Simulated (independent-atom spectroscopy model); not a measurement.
**Ion backscattering of Eu₃SbO₇**

Material: Eu₃SbO₇, density 7.469 g/cm³ (from a DFT-relaxed cell). Calculated for a thin film: kinematic factor at the mean atomic weight, Rutherford cross section in the laboratory frame with L'Ecuyer screening, area = atoms × cross section. Energy loss, isotope splitting and nuclear resonances are left out, resolution is ideal, and atoms about as light as the ion give no peak.

Conditions: 2 MeV ⁴He ions, scattering angle 170°.

```csv
energy (keV),assignment,relative intensity,kinematic factor,cross section (b/sr)
725,O,3.4,0.3625,0.0741
1755,Sb,21.9,0.8776,3.38
1801,Eu,100.0,0.9007,5.15
```
